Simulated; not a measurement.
RuC:
```yaml
crystal:
  lattice:
    - [2.89466, 0.00000, 0.00000]
    - [-1.44733, 2.50685, 0.00000]
    - [0.00000, 0.00000, 2.65555]
  atoms:
    - { symbol: Ru, position: [0.00000, 0.00000, 0.00000] }
    - { symbol: C, position: [0.66667, 0.33333, 0.50000] }
```

Relaxed with PBEsol. Special points in fractions of this cell's reciprocal vectors: Γ (0.000, 0.000, 0.000); M (0.500, 0.000, 0.000); K (0.333, 0.333, 0.000); A (0.000, 0.000, 0.500); L (0.500, 0.000, 0.500); H (0.333, 0.333, 0.500).

List the band energies nearest the Fermi level at these points for PBEsol with spin–orbit coupling (plane waves, PAW).

In eV from the Fermi level; about four levels below and three above (degenerate sets whole), none deeper than 8.9 eV; points with the same levels are listed once.

| k | below | above |
|---|---|---|
| Γ | -0.95 -0.95 -0.48 -0.48 | 3.36 3.36 3.43 3.43 |
| M | -2.59 -2.59 -1.48 -1.48 | 0.21 0.21 0.61 0.61 |
| K | -1.78 -1.38 -1.36 -0.10 | 0.16 5.38 5.48 |
| A | -3.49 -3.49 -3.23 -3.23 | 0.88 0.88 2.13 2.13 |
| L | -1.44 -1.44 -0.34 -0.34 | 0.51 0.51 3.29 3.29 |
| H | -3.21 -3.18 -3.07 -2.87 | 0.06 0.07 2.08 |

Space group P-6m2. A made-up cell: these elements were put on the sites of a structure type; neither database checked (COD, Materials Project) lists it. Whether it is the stable phase at ambient conditions was not checked. The cell was relaxed with PBEsol under the symmetry of its start; of distortions, only those at the zone centre were tested. The run is not spin-polarised.

Potentials: the earlier of the program's two PAW sets. The files were generated under PBE; for other functionals the program regenerates the frozen cores, and for LDA and PBEsol the local potential too.
